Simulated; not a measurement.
**MnGe and its competing phases**

These are results of DFT PBE, scalar-relativistic, plane waves, PAW, not measurements. Settings: cutoff 420 eV, Γ-centred meshes spaced at most about 0.3 Å⁻¹, and about 0.25 Å⁻¹ or finer for metals (2π included), Gaussian smearing. Spin is collinear.

Formation energies are uncorrected and refer to the elements' standard structures at the same level.

These are static total energies at zero pressure. The magnetic state reached may not be the lowest.

The competitors are the elements and 3 reference phases of this chemical system (from databases or known types: Mn3Ge, MnGe, MnGe2), relaxed at the same level; other known phases may be missing.

The candidate was reached from: WN type (Fm-3m).

```
Mn Ge
1.0
     0.00000    2.53038    2.53038
     2.53038    0.00000    2.53038
     2.53038    2.53038    0.00000
Mn Ge
1 1
Direct
  0.50000 0.50000 0.50000
  0.00000 0.00000 0.00000
```

Task: Is it stable, and against what?

Result: Not the lowest form: another structure of the same formula lies lower. Its formation energy is 0.184 eV/atom. The lowest competing phase at this composition is this:

```json
{"phase": "MnGe", "space group": "P2_13 (No. 198)", "source": "Materials Project", "share of atoms": "1.0000", "ΔE_f (eV/atom)": "-0.099"}
```

The candidate lies 0.28 eV/atom above this phase. The candidate matches no cell in the subsets of the Crystallography Open Database and the Materials Project at hand. A phase this far over the hull is unlikely to be made. It has the rock salt type. It carries parallel moments up to 3.0 μB, with smaller opposite ones on Ge.
